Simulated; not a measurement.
An input:

Input:
```yaml
crystal:
  lattice:
    - [0.0, 4.0668372535, 4.0668372535]
    - [4.0668372535, 0.0, 4.0668372535]
    - [4.0668372535, 4.0668372535, 0.0]
  atoms:
    - { symbol: La, position: [0.0, 0.0, 0.0] }
    - { symbol: La, position: [0.25, 0.25, 0.25] }
    - { symbol: Al, position: [0.625, 0.625, 0.625] }
    - { symbol: Al, position: [0.125, 0.625, 0.625] }
    - { symbol: Al, position: [0.625, 0.625, 0.125] }
    - { symbol: Al, position: [0.625, 0.125, 0.625] }
kpoints:
  mp_grid: { grid: [9, 9, 9] }
hamiltonian:
  xc: r2scan
  pseudopotentials: { kind: paw }
scf:
  occupations: { method: gaussian, width: 0.1 }
relax:
  f_tol: 0.01
  max_steps: 60
  cell: { stress_tol: 0.008 }
output: { eigenvalues: true }
```

Q: How many symmetry operations and irreducible k-points will the run report?

A: 48 operations, 35 of 729 k-points.

Q: With a cutoff of 500 eV, how many plane waves at Γ?

A: 3479.

It took very roughly 70 core-seconds on shared server cores.

Space group Fd-3m (cubic Laves (MgCu2 type)). The workflow started from a Materials Project entry (that database holds measured and hypothetical structures alike); the Crystallography Open Database copy checked does not list it. Whether it is the stable phase at ambient conditions was not checked. The r²SCAN relaxation kept the symmetry of its start; its stability against distortions is not shown here. Spin–orbit coupling is left out wherever it is not named.

Potentials: the later of the program's two PAW sets.

The program is a plane-wave DFT code.
